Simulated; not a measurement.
Formation energies at 0 K from DFT-PBEsol with PAW potentials, against the elements in the same set-up, with no fitted corrections:

```
phase                                                  ΔH_f (eV/atom)
-----------------------------------------------------  --------------
Si3W5, I4/mcm (Si on 4a, Si on 8h, W on 16k, W on 4b)          -0.233
Si2W, MoSi2 or CaC2 type                                       -0.451
```

**Question.** Is SiW, rock salt stable against these phases and the elements? Estimate its formation energy too.

**Answer.** Its ΔH_f is 0.547 eV/atom. The lowest competing mixture is 0.75 Si2W + 0.25 W (fractions of atoms) at -0.338 eV/atom, so it lies 885 meV/atom above it and would decompose. The full set behind this holds at least three quarters of the ordered compounds of these elements in the selection from the Crystallography Open Database that was checked; others could change the result.

Constructed cells (a structure type filled with these elements, in neither database checked): SiW, rock salt. Standing as an ambient phase not checked: Si3W5, I4/mcm (Si on 4a, Si on 8h, W on 16k, W on 4b). Unstable at this level: SiW, rock salt. All cells were relaxed under the symmetry of their starts (and spin orders); stability against distortions was not tested throughout. Rows with no word on spin ran without spin polarisation. Spin–orbit coupling is left out wherever it is not named.

Potentials: the later of the program's two PAW sets.

Formation energies count from the lowest solids of the elements computed at the same level, not from gases.
